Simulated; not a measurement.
Calculated with an electronic-structure code: Si2PN2, settings compared

Input:

```yaml
crystal:
  lattice:
    - [4.814643, 2.973657, 0.0]
    - [4.814643, -2.973657, 0.0]
    - [0.0, 0.0, -5.252641]
  atoms:
    - { symbol: Si, position: [0.3276, 0.0264, 0.7163] }
    - { symbol: Si, position: [0.6724, 0.9736, 0.2163] }
    - { symbol: Si, position: [0.9736, 0.6724, 0.7163] }
    - { symbol: Si, position: [0.0264, 0.3276, 0.2163] }
    - { symbol: "N", position: [0.3431, 0.0967, 0.3726] }
    - { symbol: "N", position: [0.6569, 0.9033, 0.8726] }
    - { symbol: "N", position: [0.9033, 0.6569, 0.3726] }
    - { symbol: "N", position: [0.0967, 0.3431, 0.8726] }
    - { symbol: P, position: [0.2073, 0.7927, 0.7642] }
    - { symbol: P, position: [0.7927, 0.2073, 0.2642] }
  symmetry: { tolerance: 0.0003 }
kpoints:
  mp_grid: { grid: [4, 4, 4], shift: [0, 0, 0] }
magnetization:
  spin_polarized: false
scf:
  occupations: { method: fermi_dirac, width: 0.0146 }
hamiltonian:
  pseudopotentials: { kind: paw }
  xc: pbe
basis:
  ecutwfc: 420
output:
  forces: true
  stress: true
  eigenvalues: true
```

Run with:

```bash
dft run input.yaml --threads 1 --pin off --max-ram 2560MiB --backend cpu --events-out ev --progress --plain --runs-dir out
```

Origin of the cell: a known structure type with other elements, at an estimated volume, so it need not be a known compound.

Output of this run (shortened):

```
SCF iter   1: F=—  HF=-5583.308874 eV  Δρ=6.19e-3  dr2=5.15e-2  defer=6
SCF iter   2: F=—  HF=-5583.299622 eV  Δρ=2.35e-3  dr2=8.37e-3  defer=62
SCF iter   3: F=—  HF=-5583.299426 eV  Δρ=8.48e-4  dr2=1.86e-3  defer=62
SCF iter   4: F=—  HF=-5583.299206 eV  Δρ=4.71e-4  dr2=4.36e-4  defer=41
SCF iter   5: F=—  HF=-5583.299213 eV  Δρ=2.27e-4  dr2=1.25e-4  defer=60
SCF iter   6: F=—  HF=-5583.299197 eV  Δρ=1.24e-4  dr2=4.01e-5  defer=60
SCF iter   7: F=—  HF=-5583.299013 eV  Δρ=4.79e-5  dr2=5.37e-6  defer=60
SCF iter   8: F=—  HF=-5583.299012 eV  Δρ=1.45e-5  dr2=5.03e-7  defer=60
SCF iter   9: F=-5583.299012 eV  HF=-5583.299012 eV  Δρ=6.04e-6  dr2=6.47e-8
SCF 1 converged in 9 iterations: F = -5583.299012 eV  dr2 = 6.47e-8
SCF converged after 9 iterations
Free energy (F): -5583.299012 eV
Harris-Foulkes:  -5583.299012 eV  (|F-HF|=2.25e-8)
Internal energy: -5583.291572 eV  (E = F + TS)
E sigma→0 (E₀):  -5583.295292 eV
Entropy (-TS):   -0.007440 eV (-0.744 meV/atom)
Fermi energy:    5.464342 eV
--- Per-component energies (eV) ---
  E_band       = -48.430559
  E_kinetic    = 857.755433
  E_local      = -1654.366204  (includes V_loc(G=0)·N_el)
  E_nonlocal   = 361.612799
  E_hartree    = 557.262223
  E_xc         = -592.993746
  E_vxc        = -625.081505  (∫ρ·V_xc dr)
  E_paw        = -3701.164386  (= ΣΔE_a)
  E_vpaw       = -102.878560  (= ΣTr[D̂ρ^β])
  E_aug_tail   = 0.000416  (compensation charges beyond the density's cutoff)
  E_ewald      = -1411.398107
  E_smearing   = -0.007440  (= −TS)
  Σ components = -5583.299012   (vs F -5583.299012, Δ=0.00e0)
--- Forces (eV/Å), atoms counted from 1 ---
  atom   1  Si    14.742476    -3.155604     2.070763
  atom   2  Si   -14.742476     3.155604     2.070763
  atom   3  Si   -14.742476    -3.155604     2.070763
[… 2 lines left out …]
  atom   6  N     -0.848738     0.067786     0.127398
  atom   7  N     -0.848738    -0.067786     0.127398
  atom   8  N      0.848738     0.067786     0.127398
  atom   9  P     -0.000000     5.911420    -4.396481
  atom  10  P      0.000000    -5.911420    -4.396481
  max |Σ_I F_I| component: 3.18e-4 eV/Å
--- Stress (GPa, compression-positive) ---
       99.226496       0.000000      -0.000000
        0.000000     -14.920318       0.000000
       -0.000000       0.000000     -16.905380
  P = ⅓ Tr σ = 22.4669 GPa (224.669 kbar)
```

The same input was run again with these changes:

1. `scf.occupations.width` 0.0146 → 0.05; `hamiltonian.dispersion` default → d3bj
2. `total_charge` default → 1
3. `kpoints.mp_grid.shift` [0, 0, 0] → [0.5, 0.5, 0.5]
4. `ecutwfc` default → 60; `scf.max_iter` default → 100

```
 run            end  SCF iterations  P (GPa)  max force component (eV/Å)  gap on mesh (eV)  moment (μB)  ΔE(σ→0) (meV/atom)
base      converged               9    22.47                      14.742              none            –                   0
   1      converged               8    20.16                      14.754              none            –                   –
   2      converged               9        –                      15.421                 –            –                   –
   3      converged               7    22.42                      14.761              none            –               -0.79
   4  input refused               0        –                           –                 –            –                   –
```

Energies are compared only where functional, datasets, charge and starting cell are the same.

Caveats of the base run: no spin, though holes on the anions or broken bonds may carry moments; the given cell is far from equilibrium, with atoms too close or a volume far off; the k mesh is coarse if the cell is a metal.

Run 2: charged cell with a uniform background, whose pressure depends on convention; no moments, though an odd count or open d shells may carry them.

The base run ran for 14 s on 1 thread of Arm Neoverse V2, on a shared host, peak memory 0.36 GiB, from the program's own first density.
